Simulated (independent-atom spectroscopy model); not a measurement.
## Angle-resolved photoemission from 0.78 nm LiF on Si

Simulated: angle-resolved photoelectron peak ratio of a uniform film on a substrate, with effective attenuation lengths from TPP-2M inelastic mean free paths (nominal band gaps) corrected for elastic scattering by the single-scattering albedo, Dirac-Hartree-Slater cross sections, magic-angle geometry in the dipole approximation. Angles are from the surface normal. Film LiF (2.46 g/cm³) on Si (2.33 g/cm³), photon energy 1486.7 eV, peaks F 1s (film) and Si 2s (substrate).

Attenuation lengths: 3.02 nm for the film peak in the film, 4.67 nm for the substrate peak in the film and 2.75 nm in the substrate.

The ratio is R = R∞·[1 − exp(−d/(L_f cos θ))]/exp(−d/(L_s cos θ)), with L_f and L_s the first two lengths and R∞ = 5.812 the ratio of the bulk signals, which holds the third.

| emission angle (°) | film/substrate ratio |
| --- | --- |
| 0 | 1.56 |
| 10 | 1.59 |
| 20 | 1.67 |
| 30 | 1.82 |
| 40 | 2.07 |
| 45 | 2.25 |
| 50 | 2.50 |
| 55 | 2.82 |
